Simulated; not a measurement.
An unnamed-code run. Input:

Unnamed-code input:
```yaml
crystal:
  lattice:
    - [2.0236313987, -5.0875746243, 0.0]
    - [2.0236313987, 5.0875746243, 0.0]
    - [0.0, 0.0, 3.8666940442]
  atoms:
    - { symbol: Sc, position: [0.1380008328, 0.8619991672, 0.25] }
    - { symbol: Sc, position: [0.8619991672, 0.1380008328, 0.75] }
    - { symbol: Ga, position: [0.4193325636, 0.5806674364, 0.25] }
    - { symbol: Ga, position: [0.5806674364, 0.4193325636, 0.75] }
kpoints:
  mp_grid: { grid: [11, 11, 11] }
hamiltonian:
  xc: r2scan
  pseudopotentials: { kind: paw }
scf:
  occupations: { method: gaussian, width: 0.1 }
relax:
  f_tol: 0.01
  max_steps: 60
  cell: { stress_tol: 0.015 }
output: { eigenvalues: true }
```

Output (shortened):

```
Relaxation: its limit of steps is 60 (relax.max_steps)
Pseudopotentials: kind: paw
Pseudopotential: Sc, paw, valence charge 11
Pseudopotential: Ga, paw, valence charge 13
Functional definition: r2SCAN
Crystal: 4 atoms, lattice volume = 79.618 Å³
Basis set: ecut = 500 eV, 2019 PW (Γ), exchange–correlation on 160×160×120 points (64 copies of the dense FFT grid, shifted against one another)
Bands: 29, of which v1, the nominal top of the filled ones, is band 24 counted from 1 (23 counted from 0)
Symmetry: 8 space group operations
Space group: Cmcm (ITA 63), of the structure as read, at distance tolerance 4.3e-5 Å
k-points: 216 of 1331
PAW frozen core: Sc, regenerated for the run's functional
PAW frozen core: Ga, regenerated for the run's functional
Initial wavefunctions: pseudopotential atomic-orbital guess
Eigensolver: davidson
Functional: x = r2scan, c = r2scan; τ floored in thin density (d = 2e-4 eV/Å³)
all-band conjugate gradients solve this SCF's bands
the search or the solves at the SCF's close seem to have found levels that the self-consistency loop had missed (the run counts 1) …
SCF 1 converged in 8 iterations: F = -11864.495569 eV  dr2 = 8.87e-8
relax step   1: F+E_penalty+E_count = -11864.49556931 eV  Δ(F+E_penalty+E_count) = +0.000e0 eV  max|allowed force component| = 1.475e-2 eV/Å  Δτ_max = 0.0000 Å  P = +0.007 GPa  Ω = 79.618 Å³  (8 SCF iters, dr2 threshold 1.00e-7 eV, accepted)
density extrapolation: transplant  |δρ|_rms = 2.960e-2 e/Å³  SAD shift = 9.779e-3 e/Å³
Crystal: 4 atoms, lattice volume = 79.659 Å³
Initial density: handed on by an earlier stage of this run
Initial wavefunctions: those handed on with the density
SCF 2 converged in 8 iterations: F = -11864.495524 eV  dr2 = 5.24e-10
relax step   2: F+E_penalty+E_count = -11864.49552439 eV  Δ(F+E_penalty+E_count) = +4.492e-5 eV  max|allowed force component| = 2.116e-2 eV/Å  Δτ_max = 0.0060 Å  P = +0.014 GPa  Ω = 79.659 Å³  energy of the carried Pulay correction = -2.122e-5 eV  (8 SCF …
density extrapolation: transplant  |δρ|_rms = 2.964e-2 e/Å³  SAD shift = 5.716e-3 e/Å³
Crystal: 4 atoms, lattice volume = 79.645 Å³
SCF 3 converged in 10 iterations: F = -11864.495607 eV  dr2 = 2.07e-12
relax step   3: F+E_penalty+E_count = -11864.49560743 eV  Δ(F+E_penalty+E_count) = -3.813e-5 eV  max|allowed force component| = 8.415e-4 eV/Å  Δτ_max = 0.0026 Å  P = +0.000 GPa  Ω = 79.645 Å³  energy of the carried Pulay correction = -1.419e-5 eV  (10 SCF iters, accepted)
Crystal: 4 atoms, lattice volume = 79.645 Å³
Initial wavefunctions: pseudopotential atomic-orbital guess (no wavefunctions were taken with the density)
SCF 4 converged in 5 iterations: F = -11864.495623 eV  dr2 = 1.12e-12
relax step   4: F+E_penalty+E_count = -11864.49562348 eV  Δ(F+E_penalty+E_count) = -1.604e-5 eV  max|allowed force component| = 8.409e-4 eV/Å  Δτ_max = 0.0000 Å  P = +0.001 GPa  Ω = 79.645 Å³  stress off target by 5.79e-3 GPa  SCF on the basis re-selected at …
SCF converged after 5 iterations
Stability not checked: this state was not tested for a lower state beside it, because too few of the mixer's solves of this state at the end of the SCF gave a …
Free energy (F): -11864.495623 eV
Harris-Foulkes:  -11864.495623 eV  (|F-HF|=0.00e0)
Internal energy: -11864.481152 eV  (E = F + TS)
E sigma→0 (E₀):  -11864.488388 eV
Entropy (-TS):   -0.014471 eV (-3.618 meV/atom)
Fermi energy:    10.217556 eV
--- Per-component energies (eV) ---
  E_band       = -397.785932
  E_kinetic    = 754.421196
  E_local      = -5415.162119  (includes V_loc(G=0)·N_el)
  E_nonlocal   = 1007.583003
  E_hartree    = 2357.015692
  E_xc         = -329.028279
  E_vxc        = -408.239398  (∫ρ·V_xc dr)
  E_paw        = -5926.029402  (= ΣΔE_a)
  E_vpaw       = -1076.031519  (= ΣTr[D̂ρ^β])
  E_aug_tail   = -0.000072  (compensation charges beyond the density's cutoff)
  E_vtau       = 25.611605  (kinetic-family band-sum trace: ∫τ·v_τ [+ j·A + Jᵃ·Aᵃ] dr)
  E_ewald      = -4311.498049
  E_core_change = -1.783123  (= ΣΔE_core)
  E_smearing   = -0.014471  (= −TS)
  E_closure    = 0.000000  (closes the sum)
  Σ components = -11864.495623   (vs F -11864.495623, Δ=0.00e0)
--- Forces (eV/Å), atoms counted from 1 ---
  atom   1  Sc     0.00000000    -0.00037992     0.00000000
  atom   2  Sc     0.00000000     0.00037992     0.00000000
  atom   3  Ga     0.00000000    -0.00084094     0.00000000
  atom   4  Ga     0.00000000     0.00084094     0.00000000
  max |Σ_I F_I| component: 2.78e-17 eV/Å
--- Stress (GPa, compression-positive) ---
        0.000192       0.000000       0.000000
        0.000000      -0.004195       0.000000
        0.000000       0.000000       0.005790
  P = ⅓ Tr σ = 0.0006 GPa (0.006 kbar)
  The stress holds the Pulay correction. Without it, at fixed plane waves, as pw.x and ABINIT print it: P = -0.0836 GPa
  The stress includes an estimate of the error left by incomplete SCF convergence (largest component 0.0000 GPa).
--- Band table (eV; the first three rows and the last of 216) ---
  k-point 0: bands = ["-41.5049", "-41.4817", "-19.2154", "-19.1459", "-19.1242", "-19.1196", "-19.0687", "-19.0490", "-4.6209", "-4.5356", "-4.4555", "-4.4368", "-4.3592", "-4.2535", "-4.2421", "-4.2261", "-4.1969", "-4.0986", "0.6496", "5.6307", "8.1939", …
  k-point 1: bands = ["-41.5042", "-41.4819", "-19.2122", "-19.1451", "-19.1244", "-19.1217", "-19.0712", "-19.0540", "-4.6194", "-4.5228", "-4.4543", "-4.4361", "-4.3651", "-4.2484", "-4.2411", "-4.2256", "-4.2036", "-4.1036", "0.7408", "5.6610", "8.2571", …
  k-point 2: bands = ["-41.5024", "-41.4828", "-19.2029", "-19.1432", "-19.1271", "-19.1250", "-19.0789", "-19.0675", "-4.6116", "-4.4898", "-4.4526", "-4.4341", "-4.3787", "-4.2381", "-4.2373", "-4.2241", "-4.2229", "-4.1175", "1.0131", "5.6811", "8.3646", …
  k-point 215: bands = ["-41.4912", "-41.4907", "-19.2041", "-19.1999", "-19.1359", "-19.1280", "-19.0664", "-19.0634", "-4.5274", "-4.4943", "-4.4238", "-4.4177", "-4.3503", "-4.3128", "-4.2243", "-4.2218", "-4.2069", "-4.1898", "3.3414", "4.1807", "6.5369", …
  band table: 29 of 29 bands, residual norms ≤ 1.0e-3 eV
--- Relaxed structure (3 steps of the walk, 2 accepted, 1 SCFs on fresh bases) ---
  F+E_penalty+E_count = -11864.49562348 eV   max|allowed force component| = 8.409e-4 eV/Å   (the final SCF, on the basis selected at the relaxed cell)
to start a new deck from the relaxed geometry:
  cell:  # Å, volume = 79.6451 Å³
    - [2.0243768588386732, -5.085185418892697, 0.0]
    - [2.0243768588386732, 5.085185418892697, 0.0]
    - [-1.7357288664945603e-19, 0.0, 3.868396452526864]
  atoms:
    - { symbol: Sc, position: [0.13774700329266543, 0.8622529967073346, 0.25000000000000006] }
    - { symbol: Sc, position: [0.8622529967073346, 0.13774700329266543, 0.7500000000000002] }
    - { symbol: Ga, position: [0.41934883603618334, 0.5806511639638167, 0.25000000000000006] }
    - { symbol: Ga, position: [0.5806511639638167, 0.41934883603618334, 0.7500000000000002] }
```

Cost: about 4 core-minutes (a rough figure) on shared cores.

The first step of the workflow began from a Materials Project structure, measured or hypothetical; the Crystallography Open Database files this formula in space group No. 63, but the cells were not matched. Its standing as an ambient phase is unchecked. The r²SCAN relaxation kept the symmetry of its start; whether a distortion lowers the energy is not shown. The run is not spin-polarised. Scalar-relativistic: spin–orbit coupling is off unless named, which matters more the heavier the elements.

Potentials: the later of the program's two PAW sets.

The unnamed code is a plane-wave DFT program.
